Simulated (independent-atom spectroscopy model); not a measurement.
X-ray reflectivity of Sc / MoS₂ / InP

Simulated: specular X-ray reflectivity by Parratt recursion with Névot-Croce roughness and Henke factors; no beam divergence or background; θ is the grazing angle of incidence, not 2θ. Photon energy 8047.8 eV; layers from the top.

| layer | density (g/cm³) | thickness (nm) | roughness of its top (nm) |
| --- | --- | --- | --- |
| Sc | 2.63 | 13 | 0.34 |
| MoS₂ | 4.68 | 5.09 | 0.62 |
| InP | 4.81 | substrate | 0.12 |

(θ (°), log₁₀ R): (0.100, -0.03), (0.150, -0.05), (0.200, -0.09), (0.250, -0.20), (0.300, -1.07), (0.350, -1.25), (0.400, -1.39), (0.450, -1.77), (0.500, -2.48), (0.550, -4.17), (0.600, -2.97), (0.650, -2.68), (0.700, -2.71), (0.750, -2.92), (0.800, -3.31), (0.850, -3.96), (0.900, -4.22), (0.950, -3.73), (1.000, -3.52), (1.050, -3.53), (1.100, -3.72), (1.150, -4.18), (1.200, -4.95), (1.250, -4.54), (1.300, -4.17), (1.350, -4.10), (1.400, -4.23), (1.450, -4.55), (1.500, -4.97), (1.550, -5.07), (1.600, -4.89), (1.650, -4.78), (1.700, -4.77), (1.750, -4.84), (1.800, -5.02), (1.850, -5.33), (1.900, -5.58), (1.950, -5.39), (2.000, -5.19), (2.050, -5.17), (2.100, -5.33), (2.150, -5.66), (2.200, -5.90), (2.250, -5.75), (2.300, -5.63), (2.350, -5.67), (2.400, -5.82), (2.450, -5.95), (2.500, -5.98), (2.550, -6.04), (2.600, -6.17), (2.650, -6.26), (2.700, -6.19), (2.750, -6.13), (2.800, -6.21), (2.850, -6.45), (2.900, -6.69), (2.950, -6.58), (3.000, -6.44), (3.050, -6.48)

The reflectivity stays below one half from 0.3° on. Away from its ends the grid shows 8 minima deeper than 0.02 in log₁₀ R, and log₁₀ R is -6.5 at 3.05°.
